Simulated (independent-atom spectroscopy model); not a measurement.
**Photoelectron survey of HgBr₂**

Material: HgBr₂, density 6.096 g/cm³ (from a cell in the Crystallography Open Database). Simulated without chemical shifts from Dirac-Slater cross sections, dipole angular factors and TPP-2M paths; analyser transmission is flat. The TPP-2M gap parameter is set to 0, which shortens the paths if the solid is an insulator. At this photon energy non-dipole terms are ignored and TPP-2M is extrapolated. Listed are full shells bound by more than 14 eV, with kinetic energy above 150 eV and area above 1 % of the strongest (a doublet is listed only if both partners pass the cuts on binding and kinetic energy, and then whole if its stronger partner passes 1 %); Auger lines and the 2s levels of N, O and F are left out, and shallow levels are bands in real solids.

Conditions: photon energy 9251.7 eV, 60° between source and analyser.

| binding energy (eV) | assignment | relative intensity |
| --- | --- | --- |
| 27.0 | Br 4s | 1.4 |
| 64.5 | Hg 5p3/2 | 5.5 |
| 83.1 | Hg 5p1/2 | 3.4 |
| 99.9 | Hg 4f7/2 | 1.9 |
| 104.0 | Hg 4f5/2 | 1.6 |
| 127.0 | Hg 5s | 3.5 |
| 182.0 | Br 3p3/2 | 7.3 |
| 189.0 | Br 3p1/2 | 4.1 |
| 257.0 | Br 3s | 12.0 |
| 358.8 | Hg 4d5/2 | 19.3 |
| 378.2 | Hg 4d3/2 | 15.0 |
| 576.6 | Hg 4p3/2 | 30.1 |
| 680.2 | Hg 4p1/2 | 17.6 |
| 802.2 | Hg 4s | 15.3 |
| 1550.0 | Br 2p3/2 | 45.4 |
| 1596.0 | Br 2p1/2 | 25.2 |
| 1782.0 | Br 2s | 64.0 |
| 2295.0 | Hg 3d5/2 | 77.3 |
| 2385.0 | Hg 3d3/2 | 59.0 |
| 2847.0 | Hg 3p3/2 | 100.0 |
| 3279.0 | Hg 3p1/2 | 53.5 |
| 3562.0 | Hg 3s | 39.8 |

**Question.** How do the shares of the listed intensity compare with the atomic fractions?

**Answer.** Hg: 73.5 % of the intensity, 33.3 % of the atoms; Br: 26.5 % of the intensity, 66.7 % of the atoms. Subshell cross sections and mean free paths differ from peak to peak.
